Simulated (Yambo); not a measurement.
Yambo run on Cs₂NaAlH₆ (space group Fm-3m, No. 225). The wavefunctions are LDA (Quantum ESPRESSO, PseudoDojo norm-conserving, 88 Ry, scalar-relativistic) ones on a 2×2×2 mesh (18 occupied bands); a = b = c = 6.0994 Å, α = β = γ = 60.00°.

Yambo input:

```
rim_cut
gw0
dyson
el_el_corr
HF_and_locXC
ppa
em1d
RandQpts= 1000000
RandGvec= 1 Ry
EXXRLvcs= 88 Ry
VXCRLvcs= 352 Ry
Chimod= "HARTREE"
% BndsRnXp
 2 | 150 |
%
NGsBlkXp= 3 Ry
% LongDrXp
 1.0 | 1.0 | 1.0 |
%
PPAPntXp= 27.2114 eV
% GbndRnge
 1 | 150 |
%
GTermKind= "none"
DysSolver= "n"
ExtendOut
% QPkrange
 1 | 1 | 18 | 19 |
 3 | 3 | 18 | 18 |
%
```

k points by index: 1 = Γ, 3 = X.

The o-*.qp file then holds:

```
#    K-point    Band    Eo [eV]    E [eV]    E-Eo [eV]    Vxc [eV]    Vnlxc [eV]    Sc|Eo [eV]    Sc|E [eV]    dSc/dw|Eo [eV]    Re(Z)    Im(Z)
#
    1    18    -0.464252    -1.408353    -0.944101    -10.34047    -13.45890    1.939843    2.174322    -6.757347    0.801068    -0.001585
    1    19    1.756716    2.564745    0.808028    -8.104295    -3.966999    -3.165424    -3.329267    -5.516754    0.831435    -0.001341
    3    18    0.000000    -0.967304    -0.967304    -10.79940    -14.07706    2.068454    2.310358    -6.804098    0.799967    -0.001574
```
(The two width columns are left out.) Convergence of these settings isn't established.

Geometry of the Materials Project entry, not relaxed at this level.

The structure is a Materials Project entry; no match was found in the copy of COD used, and its stability was not checked.
